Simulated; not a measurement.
AgI (zinc blende, space group No. 216) at seven volumes, plane-wave PAW PBEsol, scaled uniformly. One pressure is withheld.

```
V (Å³/atom)  P (GPa)  gap on the k-mesh (eV)
-----------  -------  ----------------------
30.523             ?                    1.19
31.529          2.51                    1.19
32.535          1.14                    1.20
33.541          0.00                    1.20
34.548         -0.93                    1.20
35.554         -1.70                    1.21
36.560         -2.34                    1.21
```

**Question.** Fit the shown pressures and predict the withheld one.

**Answer.** P = (3/2)B₀(x^(7/2) − x^(5/2))[1 + (3/4)(B′ − 4)(x − 1)] with x = (V₀/V)^(2/3). Least squares on the six rows gives V₀ = 33.546 Å³/atom, B₀ = 34.3 GPa, B′ = 5.39. At V = 30.523, x = 1.0650 and P = 4.18 GPa. The run itself gave 4.17 GPa.

Space group F-43m (zinc blende). The cell was relaxed with PBEsol under the symmetry of its start. No spin polarisation was allowed. Scalar-relativistic: spin–orbit coupling is off unless named, which matters more the heavier the elements.

Potentials: the later of the program's two PAW sets.
